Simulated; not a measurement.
# How far is this SnGe2 from the hull?

Theory: DFT PBE, scalar-relativistic, plane waves, PAW. Settings: cutoff 420 eV, Γ-centred meshes spaced at most about 0.3 Å⁻¹, and about 0.25 Å⁻¹ or finer for metals (2π included), Gaussian smearing. No spin polarisation.

Formation energies are uncorrected and refer to the elements' standard structures at the same level. The references include grey tin.

Temperature and zero-point effects are left out.

The competitors are the elements and 4 reference phases of this chemical system (from databases or known types: Sn2Ge, Sn3Ge, SnGe, SnGe2), relaxed at the same level; other known phases may be missing.

The candidate was reached from: ScNi2 type (Fd-3m).

```cif
data_structure
_symmetry_space_group_name_H-M 'P 1'
_symmetry_Int_Tables_number 1
_cell_length_a 5.7460
_cell_length_b 5.7460
_cell_length_c 5.7460
_cell_angle_alpha 60.000
_cell_angle_beta 60.000
_cell_angle_gamma 60.000
_cell_volume 134.14
loop_
_atom_site_label
_atom_site_type_symbol
_atom_site_fract_x
_atom_site_fract_y
_atom_site_fract_z
_atom_site_occupancy
Sn1 Sn 0.75000 0.75000 0.75000 1
Sn2 Sn 0.50000 0.50000 0.50000 1
Ge1 Ge 0.12500 0.62500 0.12500 1
Ge2 Ge 0.12500 0.12500 0.62500 1
Ge3 Ge 0.62500 0.12500 0.12500 1
Ge4 Ge 0.12500 0.12500 0.12500 1
```

Question: Is it stable, and against what?

Answer: Not stable. Its formation energy is 0.261 eV/atom. The lowest competing mixture at this composition is this:

```csv
phase,space group,source,share of atoms,ΔE_f (eV/atom)
Sn,-,element,0.3333,0.000
Ge,-,element,0.6667,-0.0032
```

The lowest database cell of Ge (-0.0032) lies slightly below the reference, hence the non-zero entry.

The mixture lies at -0.002 eV/atom, and the candidate lies 0.26 eV/atom above it. The candidate matches no cell in the subsets of the Crystallography Open Database and the Materials Project at hand. A phase this far over the hull is unlikely to be made. It has the cubic Laves (C15) type.
